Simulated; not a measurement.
Input and command of a calculation (plane waves; scalar-relativistic PAW potentials unless the input names others):

```yaml
crystal:
  lattice:
    - [3.2410953079, 0.0, 0.0]
    - [0.0, 3.2410953079, 0.0]
    - [0.0, 0.0, 3.2410953079]
  atoms:
    - { symbol: Na, position: [0.0, 0.0, 0.0] }
    - { symbol: Be, position: [0.5, 0.5, 0.5] }
basis:
  ecutwfc: 420
kpoints:
  mp_grid: { grid: [14, 14, 14] }
hamiltonian:
  xc: pbe
  hubbard: { sites: [{ species: Be, l: p, u_eff: 20.0 }] }
scf:
  occupations: { method: gaussian, width: 0.1 }
  max_iter: 75
output:
  forces: true
  eigenvalues: true
  stress: true
```

```bash
dft run input.yaml --threads 1 --pin off --max-ram 1331MiB --backend cpu --events-out ev --progress --plain --runs-dir out
```

Abridged log:
```
Basis set: ecut = 420 eV, 691 PW (Γ), exchange–correlation on 48×48×48 points (8 copies of the dense FFT grid, shifted against one another)
Bands: 10, of which v1, the nominal top of the filled ones, is band 6 counted from 1 (5 counted from 0)
Symmetry: 48 space group operations
k-points: 120 of 2744
SCF iter   1: F=—  HF=-1568.014333 eV  |F-HF|=—  |Δ(HF+E_count)|=         —  Δρ=1.17e-2  dr2=7.15e-2  ethr=6.47e-4  ⟨swp⟩=1.0  Hψ=9706  notcnv=0
SCF iter   2: F=—  HF=-1568.160641 eV  |F-HF|=—  |Δ(HF+E_count)|=   1.46e-1  Δρ=7.19e-3  dr2=3.32e-2  ethr=6.47e-4  ⟨swp⟩=2.0  Hψ=1816  notcnv=0
SCF iter   3: F=—  HF=-1568.252841 eV  |F-HF|=—  |Δ(HF+E_count)|=   9.22e-2  Δρ=1.71e-3  dr2=5.14e-4  ethr=3.01e-4  ⟨swp⟩=2.5  Hψ=2127  notcnv=0  defer=3
SCF iter   4: F=—  HF=-1568.253825 eV  |F-HF|=—  |Δ(HF+E_count)|=   9.83e-4  Δρ=3.24e-4  dr2=4.43e-5  ethr=4.68e-6  ⟨swp⟩=2.0  Hψ=2025  notcnv=0  defer=3
SCF iter   5: F=—  HF=-1568.254001 eV  |F-HF|=—  |Δ(HF+E_count)|=   1.76e-4  Δρ=2.28e-4  dr2=8.56e-6  ethr=4.03e-7  ⟨swp⟩=2.3  Hψ=1900  notcnv=0  defer=3
SCF iter   6: F=-1568.254002 eV  HF=-1568.254002 eV  |F-HF|=7.11e-8  |Δ(HF+E_count)|=   1.77e-6  Δρ=1.60e-5  dr2=6.72e-8  ethr=9.09e-10  ⟨swp⟩=5.6  Hψ=6670  notcnv=0
SCF 1 converged in 6 iterations: F = -1568.254002 eV  dr2 = 6.72e-8
SCF converged after 6 iterations
Free energy (F): -1568.254002 eV
Harris-Foulkes:  -1568.254002 eV  (|F-HF|=7.11e-8)
Internal energy: -1568.247865 eV  (E = F + TS)
E sigma→0 (E₀):  -1568.250934 eV
Entropy (-TS):   -0.006137 eV (-3.069 meV/atom)
Fermi energy:    9.109029 eV
--- Forces (eV/Å), atoms counted from 1 ---
  atom   1  Na     0.00000000     0.00000000     0.00000000
  atom   2  Be     0.00000000     0.00000000     0.00000000
--- Stress (GPa, compression-positive) ---
       38.124300       0.000000       0.000000
        0.000000      38.124300       0.000000
        0.000000       0.000000      38.124300
  P = ⅓ Tr σ = 38.1243 GPa (381.243 kbar)
Occupation matrices written to <dir>
```

What should be changed?

The fault is an enormous or negative U (hamiltonian.hubbard: not typed → {"sites": [{"species": "Be", "l": "p", "u_eff": 20.0}]}, the first being the value of the sound run). Setting it back cures it. The run converged all the same, with an energy at zero smearing 4.5 eV/atom above the reference's (the Hamiltonian itself differs), pressure 38.12 GPa, largest force 0.000 eV/Å, no gap on the mesh, so convergence alone doesn't show that an input is right. A reference run from the same start on usual settings converged with pressure 4.13 GPa, largest force 0.000 eV/Å, no gap on the mesh.

Time and hardware: of two timed runs behind this (inputs of 2 atoms), the shorter took 4.3 s of wall time and the longer 7 s, on one thread (processor not recorded). For example: PBE single point, 4.3 s. The program was a development build.
